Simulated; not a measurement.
In DFT-r²SCAN with PAW potentials, C in the hexagonal phase (P6_3/mmc; C on 6h) relaxes to a = 4.436 Å, c = 2.522 Å.

It is gapped at this level: 2.44 eV (direct). The valence maximum lies at Γ and the conduction minimum at Γ. The screened hybrid HSE06 puts the gap at 3.33 eV. Electrons at the band edge weigh 0.13, 0.13, 1.2 mₑ (principal values).

An equation-of-state fit gives a bulk modulus of 329 GPa. The relaxed-ion elastic constants in GPa are C11 = 604, C12 = 218, C13 = 83.4, C33 = 1080, C44 = 381. The elastic constants imply a Debye temperature near 1760 K.

The start of the workflow was typed in or built on a structure type. Its sites differ from those of the usual phase in this space group: another stacking or structure type. The cell was relaxed with r²SCAN under the symmetry of its start; its stability against distortions is not shown here.

Potentials: the earlier of the program's two PAW sets. The files were generated under PBE; for other functionals the program regenerates the frozen cores, and for LDA and PBEsol the local potential too.
